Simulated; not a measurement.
Starting cell, HgSe (zinc blende):

```
HgSe
1.0
    0.00000     3.06666     3.06666
    3.06666     0.00000     3.06666
    3.06666     3.06666     0.00000
Se Hg
1 1
Direct
  0.25000   0.25000   0.25000
  0.00000   0.00000   0.00000
```

Two-dimensional scan of atom 2 (Hg, nearest neighbour Se at 2.656 Å; its periodic images, 4.3 Å or more away, move with it): u runs along (1.000, 0.000, 0.000), v along (0.000, 1.000, 0.000) (Cartesian). Cell and other atoms are fixed.

The numbers are results of PBEsol (plane waves to 420 eV, PAW, scalar-relativistic), not measurements. k mesh 8×8×8 (Γ-centred), Fermi-Dirac smearing 0.05 eV. The energy includes the smearing's −TS. Points where atoms come too close for the PAW data are left out (x in tables, blank in figures). With partly filled bands, energies and forces of such displacements shift with the k mesh and the smearing. At this level the bands of HgSe touch or barely overlap. HgSe was relaxed with its symmetry unable to fall. Spin-orbit coupling is left out, though Hg is heavy. The zero of ΔE is the undisplaced structure. Axes are in Å.

Q: Estimate the ΔE (meV/cell) for all points of the grid u = -0.880, -0.440, 0.000, 0.440, 0.880 by v = -0.880, -0.440, 0.000, 0.440, 0.880.

A: ΔE (meV/cell), with u across and v down:

```tsv
v \ u	-0.880	-0.440	0.000	0.440	0.880
-0.880	x	2723	1157	2723	x
-0.440	2723	978	293	978	2723
0.000	1157	293	0	293	1157
0.440	2723	978	293	978	2723
0.880	x	2723	1157	2723	x
```

(A displaced cell: forces are minus the slopes of the energy, force constants its curvatures, and phonons follow from these.)
